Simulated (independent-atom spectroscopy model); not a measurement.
**X-ray reflectivity of TiSi₂ / Ti / CaF₂ / Ta / InP**

Calculated: specular X-ray reflectivity by Parratt recursion with Névot-Croce roughness and Henke factors; no beam divergence or background; θ is the grazing angle of incidence, not 2θ. Photon energy 10000 eV; layers from the top.

```tsv
layer	density (g/cm³)	thickness (nm)	roughness of its top (nm)
TiSi₂	3.47	53.7	0.58
Ti	4.41	1.66	0.55
CaF₂	3.04	53	0.4
Ta	14.55	26.1	0.81
InP	4.81	substrate	0.76
```

| θ (°) | log₁₀ R |
| --- | --- |
| 0.06 | -0.01 |
| 0.07 | -0.01 |
| 0.08 | -0.01 |
| 0.09 | -0.01 |
| 0.1 | -0.02 |
| 0.11 | -0.02 |
| 0.12 | -0.02 |
| 0.13 | -0.02 |
| 0.14 | -0.03 |
| 0.15 | -0.03 |
| 0.16 | -0.03 |
| 0.17 | -0.04 |
| 0.18 | -0.05 |
| 0.19 | -0.06 |
| 0.2 | -0.07 |
| 0.21 | -0.13 |
| 0.22 | -0.47 |
| 0.23 | -0.96 |
| 0.24 | -0.58 |
| 0.25 | -0.58 |
| 0.26 | -1.26 |
| 0.27 | -0.47 |
| 0.28 | -0.98 |
| 0.29 | -0.55 |
| 0.3 | -0.81 |
| 0.31 | -0.66 |
| 0.32 | -0.59 |
| 0.33 | -0.90 |
| 0.34 | -0.60 |
| 0.35 | -1.06 |
| 0.36 | -0.76 |
| 0.37 | -0.83 |
| 0.38 | -1.24 |
| 0.39 | -0.97 |
| 0.4 | -1.41 |
| 0.41 | -1.39 |
| 0.42 | -1.12 |
| 0.43 | -1.66 |
| 0.44 | -1.53 |
| 0.45 | -1.55 |
| 0.46 | -2.62 |
| 0.47 | -1.76 |
| 0.48 | -1.56 |
| 0.49 | -2.07 |
| 0.5 | -1.70 |
| 0.51 | -1.78 |
| 0.52 | -2.79 |
| 0.53 | -1.93 |
| 0.54 | -2.06 |
| 0.55 | -2.95 |
| 0.56 | -2.28 |
| 0.57 | -2.09 |
| 0.58 | -2.98 |
| 0.59 | -2.23 |
| 0.6 | -2.02 |
| 0.61 | -2.56 |
| 0.62 | -2.26 |
| 0.63 | -2.38 |
| 0.64 | -4.52 |
| 0.65 | -2.76 |

The reflectivity stays below one half from 0.22° on. Away from its ends the grid shows 16 minima deeper than 0.02 in log₁₀ R, and log₁₀ R is -2.8 at 0.65°. Above the critical angle this step would barely resolve the fastest fringes.
